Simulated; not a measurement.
Here is the system:

LaGa$_{2}$:
```
LaGa2
1.0
    4.33250     0.00000     0.00000
   -2.16625     3.75205     0.00000
    0.00000     0.00000     4.45950
La Ga
1 2
Direct
  0.00000   0.00000   0.00000
  0.66667   0.33333   0.50000
  0.33333   0.66667   0.50000
```

This is the PBE-relaxed structure.

All from the unnamed program at the PBE level (PAW), unless another level is named. Give the density of states at the Fermi level.

0.54 states/eV per atom (mean over ±0.08 eV).

Predict the formation energy from the elements (no fitted shifts).

-0.70 eV/atom.

Space group P6/mmm. The workflow started from an entry of the Crystallography Open Database (COD, 293 K). Whether it is the stable phase at ambient conditions was not checked. The cell was relaxed with PBE under the symmetry of its start; whether a distortion lowers the energy is not shown. The references are the lowest solids computed at this level, not always the standard phases. Spin–orbit coupling is left out wherever it is not named.

Potentials: the later of the program's two PAW sets.
